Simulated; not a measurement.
## Sn3Te2Se: balancing the decomposition

These are results of an electronic-structure code, DFT PBE, scalar-relativistic, plane waves, PAW, not measurements. All cells share a 420 eV cutoff and Γ-centred k meshes spaced at most about 0.3 Å⁻¹ (about 0.25 or finer for metals, 2π included). No spin polarisation.

The zero of energy is the elements' standard structures at the same level; no fitted shifts are applied. The references include grey tin.

These are static total energies at zero pressure. Weakly bound directions are ill-defined at this level, which has no dispersion term (SnSe Pnma). These runs have no spin–orbit coupling, which can matter for Te. The reference forms of Se and Te are held partly by dispersion forces, which this level lacks.

A trial structure of Sn3Te2Se (reached from: Er2Al3Cu type (R-3m); relaxed: space group R-3m (No. 166), a = 7.257 Å, c = 12.213 Å) has a formation energy of -0.015 eV/atom. At its composition the lowest mixture among the elements and 10 reference phases computed alike (others may be missing) consists of these:

| phase | source | ΔE_f (eV/atom) |
| --- | --- | --- |
| SnSe (Pnma) | COD | -0.439 |
| SnTe (Fm-3m) | Materials Project | -0.288 |

Question: Write the balanced decomposition and find its energy per atom, per formula unit and per mole of formula units.

Answer: Balancing Sn, Te and Se gives Sn3Te2Se → SnSe + 2 SnTe. The left side holds 6 atoms, and the products take 2/6 (SnSe) and 4/6 (SnTe) of them. The mixture therefore lies at 2/6 × (-0.439) + 4/6 × (-0.288) = -0.338 eV/atom. The reaction energy is -0.338 − (-0.015) = -0.323 eV/atom. Times 6 atoms that is -1.938 eV per Sn3Te2Se, and times 96.485 it is -187 kJ per mole of Sn3Te2Se. Decomposition is downhill, so the trial structure is unstable against this mixture.
